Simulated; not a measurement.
A distorted cell of hypothetical Ag₂S (anti-fluorite):

```xyz
6
Lattice="0.0000 6.1913 6.1913 3.0956 3.0956 6.1913 3.0956 3.0956 0.0000" Properties=species:S:1:pos:R:3 pbc="T T T"
S      0.0000     0.0000     0.0000
S      3.0956     6.1913     3.0956
Ag     1.5478     1.5478     1.7278
Ag     1.5478     4.6435     4.4635
Ag     4.6435    10.8347    10.6547
Ag     4.6435     7.7391     7.9191
```

Level of theory: r2SCAN (plane waves to 500 eV, PAW, scalar-relativistic). k mesh 9×9×9 (Γ-centred), Fermi-Dirac smearing 0.05 eV. Stress and pressure are positive under compression. With partly filled bands, energies and forces of such displacements shift with the k mesh and the smearing. Ag2S was placed on the fluorite prototype; in this space group it isn't among the measured cells at hand, so it is a hypothetical phase, unless it forms under other conditions; the measured ambient cells at hand have space group No. 14. Ag2S was relaxed with its symmetry unable to fall. At this level the bands of Ag2S touch or barely overlap.

Predict the force on every atom, in eV/Å.


```tsv
atom	Fx	Fy	Fz
S1	0.000	0.000	0.000
S2	0.000	0.000	0.000
Ag3	0.000	0.000	-0.925
Ag4	0.000	0.000	0.925
Ag5	0.000	0.000	0.925
Ag6	0.000	0.000	-0.925
```

Give the stress tensor in GPa and the pressure.


```
    1.2      0.0      0.0
    0.0      1.2      0.0
    0.0      0.0      2.5
```
The pressure, a third of the trace, is 1.6 GPa.

(A displaced cell: forces are minus the slopes of the energy, force constants its curvatures, and phonons follow from these.)
